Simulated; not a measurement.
An input:

Input:
```yaml
crystal:
  lattice:
    - [1.4403428497, 0.831582332, 4.9903111389]
    - [-1.4403428497, 0.831582332, 4.9903111389]
    - [0.0, -1.663164664, 4.9903111389]
  atoms:
    - { symbol: Mo, position: [0.2428269745, 0.2428269745, 0.2428269745] }
    - { symbol: Mo, position: [0.7571730255, 0.7571730255, 0.7571730255] }
    - { symbol: N, position: [0.0, 0.0, 0.0] }
kpoints:
  mp_grid: { grid: [16, 16, 16] }
hamiltonian:
  xc: r2scan
  pseudopotentials: { kind: paw }
scf:
  occupations: { method: gaussian, width: 0.05 }
relax:
  f_tol: 0.01
  max_steps: 60
  cell: { stress_tol: 0.03 }
output: { eigenvalues: true }
```

Task: How many symmetry operations and irreducible k-points will the run report?

Result: 12 operations, 417 of 4096 k-points.

Task: With a cutoff of 500 eV, how many plane waves at Γ?

Result: 889.

It took around 120 core-seconds (rough) on shared server cores.

Space group R-3m. The first step of the workflow began from a Materials Project structure, measured or hypothetical; the Crystallography Open Database copy checked does not list it. COD files the formula under space group No. 141. Its standing as an ambient phase is unchecked. Symmetry was held in the r²SCAN relaxation; its stability against distortions is not shown here. No spin polarisation was allowed.

Potentials: the later of the program's two PAW sets.

The program is a plane-wave DFT code.
